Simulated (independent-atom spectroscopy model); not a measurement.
Simulated: angle-resolved photoelectron peak ratio of a uniform film on a substrate, with effective attenuation lengths from TPP-2M inelastic mean free paths (nominal band gaps) corrected for elastic scattering by the single-scattering albedo, Dirac-Hartree-Slater cross sections, magic-angle geometry in the dipole approximation. Angles are from the surface normal. Film SiO₂ (2.07 g/cm³) on InP (4.81 g/cm³), photon energy 1486.7 eV, peaks O 1s (film) and In 3d5/2 (substrate).

Attenuation lengths: 2.64 nm for the film peak in the film, 2.85 nm for the substrate peak in the film and 1.98 nm in the substrate.

Q: The model is R = R∞·[1 − exp(−d/(L_f cos θ))]/exp(−d/(L_s cos θ)), with L_f and L_s the lengths of the film and substrate peaks in the film, and R∞ = 0.6201 the ratio of the two bulk signals. How thick is the film?

| emission angle (°) | film/substrate ratio |
| --- | --- |
| 0 | 0.809 |
| 10 | 0.827 |
| 20 | 0.885 |
| 30 | 1.00 |
| 40 | 1.21 |
| 45 | 1.38 |
| 50 | 1.62 |
| 55 | 1.98 |

A: d = 2.3 nm. At normal emission 1 − exp(−d/L_f) = 0.581 and exp(−d/L_s) = 0.446, which gives R ≈ 0.809.
